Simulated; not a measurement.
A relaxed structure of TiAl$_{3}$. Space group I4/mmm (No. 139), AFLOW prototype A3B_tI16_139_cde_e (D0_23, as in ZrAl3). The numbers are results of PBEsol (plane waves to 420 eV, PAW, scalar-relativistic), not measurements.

```cif
data_Al6Ti2
_chemical_formula_sum 'Al6 Ti2'
_space_group_name_H-M_alt 'P 1'
_space_group_IT_number 1
_cell_length_a 8.70559
_cell_length_b 8.70559
_cell_length_c 8.70559
_cell_angle_alpha 154.324
_cell_angle_beta 154.324
_cell_angle_gamma 36.628
loop_
_space_group_symop_operation_xyz
  'x, y, z'
loop_
_atom_site_label
_atom_site_type_symbol
_atom_site_fract_x
_atom_site_fract_y
_atom_site_fract_z
_atom_site_occupancy
Al1 Al 0.50000 0.00000 0.50000 1
Al2 Al 0.00000 0.50000 0.50000 1
Al3 Al 0.75000 0.25000 0.50000 1
Al4 Al 0.25000 0.75000 0.50000 1
Al5 Al 0.37503 0.37503 0.00000 1
Al6 Al 0.62497 0.62497 0.00000 1
Ti1 Ti 0.11908 0.11908 0.00000 1
Ti2 Ti 0.88092 0.88092 0.00000 1
```

| Quantity | Value |
|---|---|
| Volume per atom | 15.46 Å³ |
| Band gap | no gap (metallic) |
| Density of states at the Fermi level | about 0.35 states/eV/atom (0.05 eV Fermi–Dirac broadening, 17×17×17 k-mesh) |
| Shortest distances | Al–Al 2.74 Å; Al–Ti 2.74 Å |
| k-mesh | 17×17×17 |

Band energies at high-symmetry points (eV from the Fermi level; labels of this space group; no spin-orbit coupling), from −5 eV up to 1.4 eV:

```json
[
 {"point": "Γ", "energies": "-3.06 -2.59 -2.35 -2.20 -1.85 -1.85 -1.52 -1.52 0.01 0.47 0.65 0.69 0.69 0.78 0.78 1.04"},
 {"point": "X", "energies": "-4.82 -4.72 -4.04 -3.15 -3.07 -2.23 -2.10 -1.22 -0.86 0.62 1.31 1.39"},
 {"point": "P", "energies": "-4.49 -4.38 -2.85 -2.83 -2.83 -1.51 -1.51 -1.14 1.28 1.30"},
 {"point": "N", "energies": "-4.76 -4.65 -2.82 -1.85 -1.68 -1.24 -1.11 -0.59 0.22 0.86 1.25 1.37"},
 {"point": "M", "energies": "-2.59 -1.88 -1.88 -1.86 -1.47 -1.47 -1.22 0.27 0.37 0.37 0.53 0.59 1.23 1.23 1.34"},
 {"point": "S", "energies": "-3.90 -3.69 -1.69 -1.40 -1.19 -1.18 -0.68 0.34 0.92 1.17 1.40"},
 {"point": "S0", "energies": "-3.90 -3.69 -1.69 -1.40 -1.19 -1.18 -0.68 0.34 0.92 1.17 1.40"},
 {"point": "R", "energies": "-4.81 -4.58 -4.02 -3.14 -3.06 -2.28 -2.10 -1.21 -0.81 0.67 1.31 1.38"}
]
```

No spin polarisation in the result.

The run could not lose the symmetry of its start; a randomly shaken copy of 8 atoms returns to this structure.

The first start was generated by placing the elements on the sites of a structure type. Materials Project lists a structure of TiAl3 in the same space group, I4/mmm (No. 139); the sites were not compared with it, nor with measured phases.
